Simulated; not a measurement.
With the unnamed program at the PBEsol level (PAW), SiC in the hexagonal phase (P6_3mc; Pearson symbol hP16) relaxes to a = 3.079 Å, c = 20.137 Å. Si on 2b has 4 nearest neighbours from 1.89 Å (tetrahedral); C on 2b has 4 nearest neighbours from 1.89 Å (tetrahedral); C on 2a has 4 nearest neighbours from 1.89 Å (tetrahedral); C on 2b has 4 nearest neighbours from 1.88 Å (tetrahedral). Its formation energy from the elements is -0.26 eV/atom, with no fitted shifts.

It is gapped at this level: 1.66 eV (indirect). The valence maximum lies at Γ and the conduction minimum at M (3 equivalent valleys). The screened hybrid HSE06 puts the gap at 2.66 eV. The electron mass is 0.23, 0.51, 0.57 mₑ (principal values).

The bulk modulus is 222 GPa. The relaxed-ion elastic constants in GPa are C11 = 492, C12 = 115, C13 = 58.9, C33 = 545, C44 = 161. The elastic constants imply a Debye temperature near 1140 K. Perturbation theory gives ε∞ = 7.10 (xx = yy), 7.31 (zz). Born charges are Si +2.65 to +2.75, C -2.74 to -2.71 e.

The workflow started from an entry of the Crystallography Open Database (COD). Its sites differ from those of the usual phase in this space group: another stacking or structure type. Symmetry was held in the PBEsol relaxation; its stability against distortions is not shown here. The references are the lowest solids computed at this level, not always the standard phases.

Potentials: the later of the program's two PAW sets.
